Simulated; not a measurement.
**From formation energies to a reaction energy: Al3W**

Computed with DFT PBE, scalar-relativistic, plane waves, PAW. All cells share a 420 eV cutoff and Γ-centred k meshes spaced at most about 0.3 Å⁻¹ (about 0.25 or finer for metals, 2π included). No spin polarisation.

Formation energies are uncorrected and refer to the elements' standard structures at the same level.

All energies are static (0 K, no zero-point motion). Spin–orbit coupling, which can matter for W, is left out.

A trial structure of Al3W (reached from: Li3Sb type (Fm-3m); relaxed: space group Fm-3m (No. 225), a = 6.278 Å) has a formation energy of 0.303 eV/atom. At its composition the lowest mixture among the elements and 4 reference phases computed alike (others may be missing) consists of these:

```
        phase             source  ΔE_f (eV/atom)
    W (solid)            element           0.000
Al5W (P6_322)  Materials Project          -0.154
```

Problem. Write the balanced decomposition and find its energy per atom, per formula unit and per mole of formula units.

Solution. Balancing Al and W gives 5 Al3W → 2 W + 3 Al5W. The left side holds 20 atoms, and the products take 2/20 (W) and 18/20 (Al5W) of them. The mixture therefore lies at 2/20 × (0.000) + 18/20 × (-0.154) = -0.139 eV/atom. The reaction energy is -0.139 − (0.303) = -0.442 eV/atom. Times 4 atoms that is -1.768 eV per Al3W, and times 96.485 it is -171 kJ per mole of Al3W. Decomposition is downhill, so the trial structure is unstable against this mixture.
